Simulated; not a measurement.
In plane-wave PAW PBE, Al3Ni2 in the La2O3 or Ni2Al3 type structure (P-3m1) relaxes to a = 4.043 Å, c = 4.906 Å. Its formation energy from the elements is -0.61 eV/atom, with no fitted shifts.

Electronic character: metallic (no gap).

An equation-of-state fit gives a bulk modulus of 132 GPa. The relaxed-ion elastic constants in GPa are C11 = 241, C12 = 83.5, C13 = 63.7, C14 = -1.7, C33 = 288, C44 = 87.7. The elastic constants imply a Debye temperature near 589 K. The highest mode at Γ lies at 371 cm⁻¹. Bader charges are Al +1.51 to +1.64, Ni -2.33 e.

The workflow started from a Materials Project entry (that database holds measured and hypothetical structures alike); the Crystallography Open Database copy checked does not list it. Its standing as an ambient phase is unchecked. The cell keeps a stress of up to 0.2 GPa. Symmetry was held in the PBE relaxation; of distortions, only those at the zone centre were tested. The run is not spin-polarised. As this level gives no gap, shear constants depend on the k-mesh and smearing (Fermi–Dirac, 0.1 eV here). As this level gives no gap, phonon frequencies hold no LO–TO term and depend on the k-mesh and smearing (Fermi–Dirac, 0.1 eV here). Axis ratios of metals converge slowly with the k-mesh, so a and c are less sure than the volume. The references are the lowest solids computed at this level, not always the standard phases.

Potentials: the later of the program's two PAW sets.
